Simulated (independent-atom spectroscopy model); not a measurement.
Simulated: specular X-ray reflectivity by Parratt recursion with Névot-Croce roughness and Henke factors; no beam divergence or background; θ is the grazing angle of incidence, not 2θ. Photon energy 10000 eV (λ = 1.2398 Å).

Q: A film of InP lies on GaN (density 6.15 g/cm³, roughness 0.23 nm). What thickness, density and surface roughness give this curve?

(θ (°), log₁₀ R): (0.070, -0.02), (0.090, -0.02), (0.110, -0.03), (0.130, -0.03), (0.150, -0.04), (0.170, -0.05), (0.190, -0.07), (0.210, -0.10), (0.230, -0.18), (0.250, -0.66), (0.270, -1.28), (0.290, -1.00), (0.310, -1.23), (0.330, -1.79), (0.350, -1.57), (0.370, -1.62), (0.390, -2.05), (0.410, -2.17), (0.430, -1.97), (0.450, -2.10), (0.470, -2.50), (0.490, -2.53), (0.510, -2.34), (0.530, -2.43), (0.550, -2.80), (0.570, -2.90), (0.590, -2.67), (0.610, -2.69), (0.630, -3.00), (0.650, -3.25), (0.670, -3.01), (0.690, -2.93), (0.710, -3.14), (0.730, -3.50), (0.750, -3.37), (0.770, -3.18), (0.790, -3.27), (0.810, -3.62), (0.830, -3.74), (0.850, -3.47), (0.870, -3.42), (0.890, -3.66), (0.910, -4.02), (0.930, -3.82), (0.950, -3.62), (0.970, -3.72), (0.990, -4.09), (1.010, -4.20), (1.030, -3.90), (1.050, -3.84), (1.070, -4.08), (1.090, -4.47), (1.110, -4.25), (1.130, -4.02), (1.150, -4.10), (1.170, -4.48), (1.190, -4.66), (1.210, -4.30), (1.230, -4.20), (1.250, -4.42)

A: The curve was made with thickness 38.2 nm, density 4.66 g/cm³ and roughness 0.45 nm. In a fit the fringe spacing fixes the thickness, the fringe contrast the density (the film is lighter than the substrate, whose critical angle can dominate), and the decay at high angle the roughness. Three successive clear minima on this grid, from 1.01° to 1.19°, give λ/(2Δsin θ) ≈ 39 nm without a refraction correction.
